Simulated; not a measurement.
Li$_{2}$H$_{6}$Pt in space group Fm-3m (No. 225; Li on 8c, H on 24e, Pt on 4a) at seven volumes, the unnamed program at the PBEsol level (PAW), atoms relaxed at each in a fixed cubic cell. One row is withheld.

| V (Å³/atom) | P (GPa) |
|---|---|
| 7.287 | 4.06 |
| 7.527 | ? |
| 7.767 | 1.13 |
| 8.007 | 0.00 |
| 8.247 | -0.95 |
| 8.488 | -1.74 |
| 8.728 | -2.46 |

Q: Fit the shown pressures and predict the withheld one.

A: P = (3/2)B₀(x^(7/2) − x^(5/2))[1 + (3/4)(B′ − 4)(x − 1)] with x = (V₀/V)^(2/3). Least squares on the six rows gives V₀ = 8.008 Å³/atom, B₀ = 34.6 GPa, B′ = 4.59. At V = 7.527, x = 1.0422 and P = 2.47 GPa. The run itself gave 2.47 GPa.

The first step of the workflow began from a Materials Project structure, measured or hypothetical; the Crystallography Open Database copy checked does not list it. Whether it is the stable phase at ambient conditions was not checked. The cell was relaxed with PBEsol under the symmetry of its start; of distortions, only those at the zone centre were tested. No spin polarisation was allowed. Scalar-relativistic: spin–orbit coupling is off unless named, which matters more the heavier the elements.

Potentials: the later of the program's two PAW sets.
